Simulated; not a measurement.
SmTe:
```
SmTe
1.0
    0.00000     3.26642     3.26642
    3.26642     0.00000     3.26642
    3.26642     3.26642     0.00000
Sm Te
1 1
Direct
  0.00000   0.00000   0.00000
  0.50000   0.50000   0.50000
```
The run started spin-polarised and ended ferromagnetic.

This is the r²SCAN-relaxed structure.

Q: All from DFT-r²SCAN with PAW potentials, unless another level is named. Predict the electronic character.

A: metallic (no gap).

Q: Next, the density of states at the Fermi level?

A: 0.66 states/eV per atom (mean over ±0.08 eV).

Space group Fm-3m (rock salt). The workflow started from a Materials Project entry (that database holds measured and hypothetical structures alike); the Crystallography Open Database files this formula in space group No. 225, but the cells were not matched. Its standing as an ambient phase is unchecked. The r²SCAN relaxation kept the symmetry of its start; its stability against distortions is not shown here. The final state is ferromagnetic, the only order run, not a proven ground state. The cell computed holds one magnetic atom, so no antiferromagnetic order was within reach. Caveat: open 4f shells can settle in a state that is not the lowest. Other orbital occupations within this spin state were not tried. No Hubbard U is applied. Scalar-relativistic: spin–orbit coupling is off unless named, which matters more the heavier the elements.

Potentials: the later of the program's two PAW sets.
